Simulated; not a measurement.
LaN (zinc blende), relaxed and computed with several functionals (plane waves, PAW).

```
functional  a (Å)  gap (eV)  ΔH_f (eV/atom)  B₀ by P(V) fit (GPa)  electron conductivity mass (mₑ)
----------  -----  --------  --------------  --------------------  -------------------------------
PBE         5.613      1.17           -1.22                  86.1                             0.40
PBEsol      5.547      1.07           -1.28                  91.8                             0.39
r²SCAN          …         …               …                     …                                …
```

Q: What belongs in the gaps?

A: 
- r²SCAN, a (Å): 5.605
- r²SCAN, gap (eV): 1.51
- r²SCAN, ΔH_f (eV/atom): -1.43
- r²SCAN, B₀ by P(V) fit (GPa): 89.8
- r²SCAN, electron conductivity mass (mₑ): 0.40

Typed or built starts, not in the databases checked: LaN, zinc blende. All cells were relaxed under the symmetry of their starts (and spin orders); stability against distortions was not tested throughout. Spin–orbit coupling is left out wherever it is not named.

Potentials: the earlier of the program's two PAW sets. The files were generated under PBE; for other functionals the program regenerates the frozen cores, and for LDA and PBEsol the local potential too.

The program is a plane-wave DFT code.

Formation energies count from the lowest solids of the elements computed at the same level, not from gases.
